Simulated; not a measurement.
**Two inputs for Ca₇ZrN₆**

Cell: a Materials Project structure (computed, not necessarily an observed phase), atoms as given.

Space group Ibam (No. 72); a = 6.3960, b = 11.7944, c = 13.0746 Å.

```csv
site,Wyckoff,site symmetry,x,y,z
Ca1,8j,..m,0.7809,0.4579,0.5000
Ca5,16k,1,0.6128,0.2721,0.8787
Ca13,4b,222,0.5000,0.0000,0.2500
Zr,4a,222,0.0000,0.0000,0.2500
N17,16k,1,0.2008,0.8914,0.1707
N25,8j,..m,0.3790,0.8430,0.5000
```

One atom of each set is listed; the run and its k-mesh use a cell of 28 atoms with edges of 9.37, 9.37, 9.37 Å.

Reference run. Computed with an electronic-structure code: DFT, PBE, plane waves and PAW, scalar-relativistic, 420 eV cutoff, Γ-centred 5×5×5 k-points, Fermi–Dirac smearing 0.02 eV.

**Question.** The input is changed as follows: `scf.lower_state_search`: not typed → standard; `accuracy`: not typed → medium; `basis.ecutwfc`: not typed → 300 eV. What happens to V_zz (10²¹ V/m²) and η?

**Answer.** 

```csv
site,V_zz reference,η reference,V_zz changed,η changed
Ca1,5.23,0.61,5.21,0.61
Ca5,-4.28,0.31,-4.25,0.31
Ca13,-5.54,0.38,-5.54,0.38
Zr,9.24,0.10,9.09,0.10
N17,-3.31,0.85,-3.09,0.86
N25,0.65,0.85,0.63,0.85
```

The largest change of V_zz is on N17, from -3.31 to -3.09. In per cent, |V_zz| changes by -1 to 0 on Ca, -2 on Zr, -7 to -4 on N (all sites that start above 0.5). SCF iterations: 7 and 7. New warnings: cutoff below recommended. In the changed run the cutoff of 300 eV lies below the one recommended for these PAW files, so its values aren't converged ones.

On the reference run: Without spin–orbit coupling (the program notes it for Zr) the gradients can shift by some per cent, and by up to a factor of two, as the program warns.

Of two timed runs behind this (inputs of 28 atoms), the shorter took 2.3 min of wall time and the longer 5.8 min, on 2 threads of Intel Xeon at 2.5 GHz (Skylake/Cascade Lake). Launch command: `dft run input.yaml --threads 2 --pin off --max-ram 5120MiB --backend cpu --events-out ev --progress --plain --runs-dir out`. The hosts were shared, and the program was a development build.
